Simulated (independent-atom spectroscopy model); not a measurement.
## X-ray reflectivity of HfN / Ru / SiC

Calculated: specular X-ray reflectivity by Parratt recursion with Névot-Croce roughness and Henke factors; no beam divergence or background; θ is the grazing angle of incidence, not 2θ. Photon energy 8047.8 eV; layers from the top.

```tsv
layer	density (g/cm³)	thickness (nm)	roughness of its top (nm)
HfN	13.7	12.1	0.61
Ru	10.9	2.92	0.37
SiC	3.21	substrate	0.46
```

(θ (°), log₁₀ R): (0.100, -0.01), (0.150, -0.02), (0.200, -0.03), (0.250, -0.04), (0.300, -0.06), (0.350, -0.08), (0.400, -0.11), (0.450, -0.21), (0.500, -0.53), (0.550, -1.49), (0.600, -1.26), (0.650, -1.28), (0.700, -1.72), (0.750, -2.47), (0.800, -2.16), (0.850, -1.99), (0.900, -2.16), (0.950, -2.68), (1.000, -3.31), (1.050, -2.79), (1.100, -2.60), (1.150, -2.71), (1.200, -3.16), (1.250, -4.27), (1.300, -3.59), (1.350, -3.17), (1.400, -3.14), (1.450, -3.39), (1.500, -4.05), (1.550, -5.37), (1.600, -3.96), (1.650, -3.68), (1.700, -3.72), (1.750, -4.04), (1.800, -4.88), (1.850, -5.41), (1.900, -4.47), (1.950, -4.28), (2.000, -4.39), (2.050, -4.80)

The reflectivity stays below one half from 0.5° on. Away from its ends the grid shows 6 minima deeper than 0.02 in log₁₀ R, and log₁₀ R is -4.8 at 2.05°.
